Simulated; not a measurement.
A starting guess for ZrSe:

```yaml
crystal:
  lattice:
    - [3.25198, 0.00000, 0.00000]
    - [0.00000, 3.25198, 0.00000]
    - [0.00000, 0.00000, 3.25198]
  atoms:
    - { symbol: Zr, position: [0.00000, 0.00000, 0.00000] }
    - { symbol: Se, position: [0.50000, 0.50000, 0.50000] }
```

Task: What pressure does PBEsol in a plane-wave PAW code find here?

Result: 8.9 GPa.

Task: Cell and atoms are relaxed under the start's symmetry. What changes?

Result: The volume grows by 6.0 % and the energy changes by -27 meV/atom; space group Pm-3m. Structure at the end of this first relaxation, on a coarse k-mesh:
```yaml
crystal:
  lattice:
    - [3.31561, 0.00000, 0.00000]
    - [0.00000, 3.31561, 0.00000]
    - [0.00000, 0.00000, 3.31561]
  atoms:
    - { symbol: Zr, position: [0.00000, 0.00000, 0.00000] }
    - { symbol: Se, position: [0.50000, 0.50000, 0.50000] }
```

A made-up cell: these elements were put on the sites of a structure type; neither database checked (COD, Materials Project) lists it. Its standing as an ambient phase is unchecked. The PBEsol relaxation kept the symmetry of its start; whether a distortion lowers the energy is not shown. The run is not spin-polarised.

Potentials: the earlier of the program's two PAW sets. The files were generated under PBE; for other functionals the program regenerates the frozen cores, and for LDA and PBEsol the local potential too.
